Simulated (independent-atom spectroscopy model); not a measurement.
X-ray reflectivity of VO₂ / HfO₂ / Sn / Ta / Al₂O₃

Calculated: specular X-ray reflectivity by Parratt recursion with Névot-Croce roughness and Henke factors; no beam divergence or background; θ is the grazing angle of incidence, not 2θ. Photon energy 6930.3 eV; layers from the top.

| layer | density (g/cm³) | thickness (nm) | roughness of its top (nm) |
| --- | --- | --- | --- |
| VO₂ | 4.5 | 5.33 | 0.51 |
| HfO₂ | 8.42 | 5.94 | 0.79 |
| Sn | 6.72 | 3.38 | 0.39 |
| Ta | 14.39 | 23 | 0.35 |
| Al₂O₃ | 3.95 | substrate | 0.26 |

| θ (°) | log₁₀ R |
| --- | --- |
| 0.08 | -0.01 |
| 0.11 | -0.02 |
| 0.14 | -0.03 |
| 0.17 | -0.03 |
| 0.2 | -0.04 |
| 0.23 | -0.05 |
| 0.26 | -0.06 |
| 0.29 | -0.07 |
| 0.32 | -0.09 |
| 0.35 | -0.12 |
| 0.38 | -0.16 |
| 0.41 | -0.23 |
| 0.44 | -0.38 |
| 0.47 | -0.76 |
| 0.5 | -1.20 |
| 0.53 | -0.85 |
| 0.56 | -0.85 |
| 0.59 | -1.28 |
| 0.62 | -1.50 |
| 0.65 | -1.48 |
| 0.68 | -1.60 |
| 0.71 | -1.95 |
| 0.74 | -1.81 |
| 0.77 | -1.49 |
| 0.8 | -1.53 |
| 0.83 | -1.95 |
| 0.86 | -2.63 |
| 0.89 | -2.35 |
| 0.92 | -2.37 |
| 0.95 | -2.72 |
| 0.98 | -2.55 |
| 1.01 | -2.39 |
| 1.04 | -2.67 |
| 1.07 | -3.01 |
| 1.1 | -2.43 |
| 1.13 | -2.18 |
| 1.16 | -2.26 |
| 1.19 | -2.69 |
| 1.22 | -3.73 |
| 1.25 | -3.36 |

The reflectivity stays below one half from 0.44° on. Away from its ends the grid shows 6 minima deeper than 0.02 in log₁₀ R, and log₁₀ R is -3.4 at 1.25°.
